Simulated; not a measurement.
A starting guess for Tl:

```xyz
2
Lattice="3.4600 0.0000 0.0000 -1.7300 2.9964 0.0000 0.0000 0.0000 5.5325" Properties=species:S:1:pos:R:3 pbc="T T T"
Tl     0.0000     1.9976     4.1494
Tl     1.7300     0.9988     1.3831
```

**Question.** What pressure does LDA in a plane-wave PAW code find here?

**Answer.** -1.9 GPa.

**Question.** Cell and atoms are relaxed under the start's symmetry. What changes?

**Answer.** The volume shrinks by 5.1 % and the energy changes by -9 meV/atom; space group P6_3/mmc. Structure at the end of this first relaxation, on a coarse k-mesh:
```xyz
2
Lattice="3.3883 0.0000 0.0000 -1.6941 2.9343 0.0000 0.0000 0.0000 5.4756" Properties=species:S:1:pos:R:3 pbc="T T T"
Tl     0.0000     1.9562     4.1067
Tl     1.6941     0.9781     1.3689
```

Symmetry was held in the LDA relaxation. Scalar-relativistic: spin–orbit coupling is off unless named, which matters more the heavier the elements.

Potentials: the earlier of the program's two PAW sets. The files were generated under PBE; for other functionals the program regenerates the frozen cores, and for LDA and PBEsol the local potential too.
